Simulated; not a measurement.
The relaxed structure here is a generated cell of Bi: the first start was made by placing the elements on the sites of a structure type, and the end was not matched to a known phase here, so it may be hypothetical. Known forms of Bi include space group No. 166.

The end point of a relaxation of Bi. Space group I4₁/amd (No. 141), AFLOW prototype A_tI4_141_a (A5, as in Sn). These are PBE (plane waves to 420 eV, PAW, scalar-relativistic) values and carry that method's errors.

```xyz
2
Lattice="-3.1759 3.1759 1.6881 3.1759 -3.1759 1.6881 3.1759 3.1759 -1.6881" Properties=species:S:1:pos:R:3 pbc="T T T"
Bi     0.0000     3.1759     0.8440
Bi     0.0000     0.0000     0.0000
```

For Bi, the volume per atom is 34.05 Å³, the band gap is no gap (metallic) and the density of states at the Fermi level comes out as about 0.59 states/eV/atom (0.05 eV Fermi–Dirac broadening, 16×16×16 k-mesh). The shortest distances is Bi–Bi 3.29 Å and the k-mesh comes out as 16×16×16.

Band energies at high-symmetry points (eV from the Fermi level; labels of this space group; no spin-orbit coupling), from −5 eV up to 1.2 eV:

| point | energies |
|---|---|
| Γ | -2.90 -2.90 |
| X | -0.90 -0.90 -0.78 -0.78 |
| M | -4.90 -4.90 |
| Z | -3.50 -3.28 -3.28 -0.28 |
| Z0 | -3.50 -3.28 -3.28 -0.28 |
| P | -3.92 -3.92 1.07 1.07 |
| N | -4.04 -2.71 -2.06 0.71 |

No spin polarisation in the result.

The run could not lose the symmetry of its start: the end is stationary, and may be a saddle point rather than a minimum.

All atoms sit on sites fixed by symmetry, so only the cell could relax.
